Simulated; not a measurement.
**One compound in many structure types**

Screening note. Relaxing one composition in several structure types shows which are competitive, which pressure would favour, and how volume and gap change with structure.

The reference row is AlN, wurtzite. The reference is the lowest phase computed, which need not be the stable form in nature.

**Data**

Methods, by column: energy: PBE, total energy at 0 K with the change to a 700 eV cutoff added (comparable within one formula alone); volume per atom: PBE, relaxed cell; gap: PBE; bulk modulus: PBE, equation-of-state fit.

The figures follow from the printed values by these rules: ΔE = E − E_ref; ΔV = V − V_ref; temperature scale ΔE/k_B = 11.605 K/meV × ΔE.

| crystal | E (eV/atom) | V (Å³/atom) | gap (eV) | B₀ (GPa) | ΔE (meV/atom) | ΔV (Å³/atom) | ΔE/k_B (K) |
|---|---|---|---|---|---|---|---|
| AlN, rock salt | −461.961 | 8.43 | 4.44 | 251 | 169.0 | −2.22 | 2000 |
| AlN, wurtzite, reference | −462.130 | 10.65 | 4.03 | 192 | 0.0 | 0.00 | 0 |
| AlN, 6H type, P6₃mc | −462.115 | 10.66 | 3.80 | 193 | 15.0 | 0.01 | 170 |
| AlN, 4H type, P6₃mc | −462.118 | 10.66 | 4.00 | 193 | 12.0 | 0.01 | 140 |
| AlN, zinc blende | −462.108 | 10.67 | 3.31 | 192 | 22.0 | 0.02 | 260 |

Started from generated or typed cells, with no claim that the phase is known: AlN, 6H type, P6₃mc; AlN, 4H type, P6₃mc. Runs started from generated or typed cells of the structure named: AlN, rock salt; AlN, wurtzite; AlN, zinc blende. Known as high-pressure phases, here at zero pressure: AlN, rock salt. Spin–orbit coupling is left out unless named.

**Worked example**

Arithmetic for AlN, rock salt:

1. ΔE = 1000 × (−461.961 − (−462.130)) = 169.0 meV/atom
2. ΔV = 8.43 − 10.65 = −2.22 Å³/atom
3. ΔE/k_B: 11.605 × 169.0 = 2000 K

**Result**

Ranking by ΔE, lowest first: AlN, wurtzite (0.0 ± 5.0), AlN, 4H type, P6₃mc (12.0 ± 5.0) ≈ AlN, 6H type, P6₃mc (15.0 ± 5.0) ≈ AlN, zinc blende (22.0 ± 5.0), AlN, rock salt (169.0 ± 5.0). The ± follows from allowances picked for this note (energy 0.004 eV/atom, 3 meV/atom on the figure itself), carried to first order and added in quadrature, each row's own inputs moving alone; ≈ joins neighbours closer than their two ± added in quadrature. At the edge of that rule, so that a last digit could turn the call: AlN, zinc blende and AlN, 6H type, P6₃mc.

Wanted are low ΔE and low volume per atom; no other row betters these on both counts: AlN, wurtzite (0.0, 10.65); AlN, rock salt (169.0, 8.43). The reference is on the front.

Denser than the reference, so favoured by pressure; with fixed volumes the enthalpies cross at P ≈ 0.1602 ΔE/|ΔV|: AlN, rock salt 0.1602 × 169.0/2.22 = 12 GPa. Each is against the reference alone, so another phase may come first, and differences in compressibility move them.

**Caveats**

Vibrational free energy is left out, and phases that were not computed could lie lower. Rows are a sample of the computed phases of this formula. Limits of the draw: a spread of over 30 meV/atom, none over 0.9 eV/atom above the reference, within 8 meV/atom of the lowest or within 3 meV/atom of a neighbour. As a rule kept out of such tables: 4f compounds, open-shell compounds run without a Hubbard term, cells found unstable in the tests at hand, cells close to a higher symmetry, and runs set to a pressure or over 12 % in volume from the crystal's fullest run.
